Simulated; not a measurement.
K$_{3}$AuO, first-principles data

K3AuO:
```cif
data_AuK3O
_chemical_formula_sum 'Au1 O1 K3'
_space_group_name_H-M_alt 'P 1'
_space_group_IT_number 1
_cell_length_a 5.31476
_cell_length_b 5.31476
_cell_length_c 5.31476
_cell_angle_alpha 90.000
_cell_angle_beta 90.000
_cell_angle_gamma 90.000
loop_
_space_group_symop_operation_xyz
  'x, y, z'
loop_
_atom_site_label
_atom_site_type_symbol
_atom_site_fract_x
_atom_site_fract_y
_atom_site_fract_z
_atom_site_occupancy
Au1 Au 0.00000 0.00000 0.00000 1
O1 O 0.50000 0.50000 0.50000 1
K1 K 0.50000 0.50000 0.00000 1
K2 K 0.00000 0.50000 0.50000 1
K3 K 0.50000 0.00000 0.50000 1
```

Space group Pm-3m (No. 221), anti-perovskite; conventional cell a = b = c = 5.315 Å, α = β = γ = 90.00°.

Method: DFT-PBE with PAW potentials. Geometry: relaxed at this level of theory. Other levels are named where they apply.

**Cell and energy**

- Volume per atom: 30.02 Å³
- Density: 3.65 g/cm³
- Formation energy from the elements (no fitted shifts): -0.74 eV/atom

**Electronic structure**

- Band gap: 0.56 eV (indirect)
- Valence-band maximum: at Γ
- Conduction-band minimum: at X (3 equivalent valleys)
- Smallest direct gap on the standard path: 0.61 eV
- Electron effective mass: 0.25, 0.46, 0.46 mₑ (principal values)
- Hole effective mass, band 1 of 3 at the edge: 11 along [100], 11 along [110], 3.6 along [111] (mₑ)
- Hole effective mass, band 2 of 3 at the edge: 11 along [100], 2.0 along [110], 1.9 along [111] (mₑ)
- Hole effective mass, band 3 of 3 at the edge: 0.87 along [100], 1.3 along [110], 1.9 along [111] (mₑ)

**Mechanics**

* **Bulk modulus (Birch–Murnaghan fit)**: 18.6 GPa
* **Pressure derivative B′**: 4.5

The workflow started from an entry of the Crystallography Open Database (COD). Whether it is the stable phase at ambient conditions was not checked. The cell was relaxed with PBE under the symmetry of its start; its stability against distortions is not shown here. The references are the lowest solids computed at this level, not always the standard phases (solids in place of the gases). Scalar-relativistic: spin–orbit coupling is off unless named, which matters more the heavier the elements.

Potentials: the later of the program's two PAW sets.
